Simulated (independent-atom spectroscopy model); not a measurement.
Model calculation of the refractive index n = 1 − δ + i β from Henke atomic scattering factors, independent atoms; the tables cover 30 eV to 30 keV.

The intended calculation: CsRb₂VF₆, density 3.619 g/cm³, photon energy 8047.8 eV.

Q: This was typed. What does the program do?

```yaml
formula: CsRb2VF6
density: 3.619   # g/cm3
photon_energy: 60000   # eV
```

A: It refuses the input: photon energy outside the tables. The typed 60000 eV is above 30 keV. The sound input gives δ = 1.014e-05 and β = 6.910e-07.
